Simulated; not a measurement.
A starting guess for AlRu₂C:

```xyz
8
Lattice="2.8851 0.0000 0.0000 -1.4426 2.4986 0.0000 0.0000 0.0000 12.8690" Properties=species:S:1:pos:R:3 pbc="T T T"
Al     1.4426     0.8329     3.2172
Al     0.0000     1.6657     9.6517
Ru     0.0000     1.6657     5.3399
Ru     1.4426     0.8329     7.5291
Ru     1.4426     0.8329    11.7744
Ru     0.0000     1.6657     1.0946
C      0.0000     0.0000     6.4345
C      0.0000     0.0000     0.0000
```

Task: What pressure and largest force component does PBEsol (plane waves, PAW) find here?

Result: 20.9 GPa and 2.74 eV/Å.

Task: Cell and atoms are relaxed under the start's symmetry. What changes?

Result: The volume grows by 1.8 % and the energy changes by -103 meV/atom; space group P6_3/mmc. Structure at the end of this first relaxation, on a coarse k-mesh:
```xyz
8
Lattice="2.8540 0.0000 0.0000 -1.4270 2.4716 0.0000 0.0000 0.0000 13.3818" Properties=species:S:1:pos:R:3 pbc="T T T"
Al     1.4270     0.8239     3.3454
Al     0.0000     1.6477    10.0363
Ru     0.0000     1.6477     5.4067
Ru     1.4270     0.8239     7.9751
Ru     1.4270     0.8239    12.0975
Ru     0.0000     1.6477     1.2842
C      0.0000     0.0000     6.6909
C      0.0000     0.0000     0.0000
```

The start of the workflow was typed in or built on a structure type; neither database checked (COD, Materials Project) lists it. Whether it is the stable phase at ambient conditions was not checked. The PBEsol relaxation kept the symmetry of its start; its stability against distortions is not shown here. No spin polarisation was allowed.

Potentials: the later of the program's two PAW sets.
